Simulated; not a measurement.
A starting guess for AlRu:

```xyz
4
Lattice="4.3156 0.0000 0.0000 0.0000 2.8565 0.0000 0.0000 0.0000 4.4052" Properties=species:S:1:pos:R:3 pbc="T T T"
Ru     1.0789     0.0000     3.5771
Ru     3.2367     0.0000     0.8282
Al     1.0789     1.4283     1.3788
Al     3.2367     1.4283     3.0264
```

### Question
What pressure and largest force component does plane-wave PAW r²SCAN find here?

### Answer
-1.4 GPa and 1.34 eV/Å.

### Question
Cell and atoms are relaxed under the start's symmetry. What changes?

### Answer
The volume shrinks by 2.3 % and the energy changes by -146 meV/atom; the structure comes close to cubic Pm-3m (CsCl type), with a small distortion left that keeps the space group at Pmma. Structure at the end of this first relaxation, on a coarse k-mesh:
```xyz
4
Lattice="4.2132 0.0000 0.0000 0.0000 2.9892 0.0000 0.0000 0.0000 4.2134" Properties=species:S:1:pos:R:3 pbc="T T T"
Ru     1.0533     0.0000     3.1603
Ru     3.1599     0.0000     1.0531
Al     1.0533     1.4946     1.0538
Al     3.1599     1.4946     3.1596
```

The cell was relaxed with r²SCAN under the symmetry of its start. The run is not spin-polarised.

Potentials: the earlier of the program's two PAW sets. The files were generated under PBE; for other functionals the program regenerates the frozen cores, and for LDA and PBEsol the local potential too.
